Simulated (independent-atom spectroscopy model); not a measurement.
Calculated: refractive index n = 1 − δ + i β from Henke atomic scattering factors, independent atoms; the tables cover 30 eV to 30 keV.

The intended calculation: Cu₁₃Se₈, density 6.45 g/cm³, photon energy 17479.3 eV.

Problem. The run returned δ = 3.925e-03 and β = 2.111e-04. What was wrong with the input?

Solution. The density was typed in kg/m³, 1000 times too large, and δ and β scale with it. The sound input gives δ = 3.925e-06 and β = 2.111e-07. The typed input was:

```yaml
formula: Cu13Se8
density: 6450   # g/cm3
photon_energy: 17479.3   # eV
```
